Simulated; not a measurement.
MgSc3N (anti-perovskite, space group No. 221), PBE in a plane-wave PAW code, all energies at zero smearing, with the estimated change up to a 700 eV cutoff added, with one set of potentials and settings (totals compare only within such a set). Cell of 5 atoms (1 Mg, 3 Sc, 1 N): -8719.241 eV.

```tsv
element	reference phase	E (eV/atom)
Mg	P6_3/mmc, 2 atoms in the cell	-1923.8027
Sc	P6_3/mmc, 2 atoms in the cell	-2135.8109
N	Pa-3, 8 atoms in the cell	-384.0342
```

Formation energy per atom, worked out: (-8719.241 − 1×(-1923.8027) − 3×(-2135.8109) − 1×(-384.0342))/5 = -0.794 eV/atom (-77 kJ per mol of atoms), at 0 K, without zero-point energy or fitted corrections.

Space group Pm-3m (anti-perovskite). The start of the workflow was typed in or built on a structure type; neither database checked (COD, Materials Project) lists it. Its standing as an ambient phase is unchecked. The PBE relaxation kept the symmetry of its start; whether a distortion lowers the energy is not shown. The run is not spin-polarised. The volume moved by 18 % from the start of the relaxation. The references are the lowest solids computed at this level, not always the standard phases (solids in place of the gases).

Potentials: the earlier of the program's two PAW sets.
